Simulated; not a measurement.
An input:

Input:
```yaml
crystal:
  lattice:
    - [3.8508582711, 0.0, 0.0]
    - [-1.9254291355, 3.3349410891, 0.0]
    - [0.0, 0.0, 12.6572621415]
  atoms:
    - { symbol: Ca, position: [0.0, 0.0, 0.0] }
    - { symbol: Ca, position: [0.0, 0.0, 0.5] }
    - { symbol: Ca, position: [0.3333333333, 0.6666666667, 0.25] }
    - { symbol: Ca, position: [0.6666666667, 0.3333333333, 0.75] }
kpoints:
  mp_grid: { grid: [12, 12, 4] }
  band_path:
    path:
      - [[0.0, 0.0, 0.0], [0.5, 0.0, 0.0], [0.3333333333, 0.3333333333, 0.0], [0.0, 0.0, 0.0], [0.0, 0.0, 0.5], [0.5, 0.0, 0.5], [0.3333333333, 0.3333333333, 0.5], [0.0, 0.0, 0.5]]  # Γ-M-K-Γ-A-L-H-A
      - [[0.5, 0.0, 0.5], [0.5, 0.0, 0.0]]  # L-M
      - [[0.3333333333, 0.3333333333, 0.5], [0.3333333333, 0.3333333333, 0.0]]  # H-K
    npoints: 12
basis: { xc_grid: 2 }
hamiltonian:
  xc: pbesol
  pseudopotentials: { kind: paw }
scf:
  n_extra_bands: 8
  convergence: { dr2_threshold: 0.0000000001 }
  occupations: { method: gaussian, width: 0.1 }
checkpoint: { write: metal.run }
output:
  forces: true
  stress: true
  eigenvalues: true
  cutoff_correction: 700 eV
  dos:
    e_range: [-15.0, 12.0]
    de: 0.05
    nscf_kmesh: { grid: [19, 19, 5] }
    projected: { site_lists: { cell: [Ca] } }
```

Q: How many symmetry operations and irreducible k-points will the run report?

A: 24 operations, 57 of 576 k-points.

Q: With a cutoff of 420 eV, how many plane waves at Γ?

A: 3187.

It took roughly 50 core-seconds on shared server cores.

Space group P6_3/mmc (dhcp (α-La type)). The workflow started from a Materials Project entry (that database holds measured and hypothetical structures alike); the Crystallography Open Database files this formula in space group No. 194, but the cells were not matched. It is not the phase usual at ambient conditions (space group No. 225). The PBEsol relaxation kept the symmetry of its start; its stability against distortions is not shown here.

Potentials: the later of the program's two PAW sets.

The program is a plane-wave DFT code.
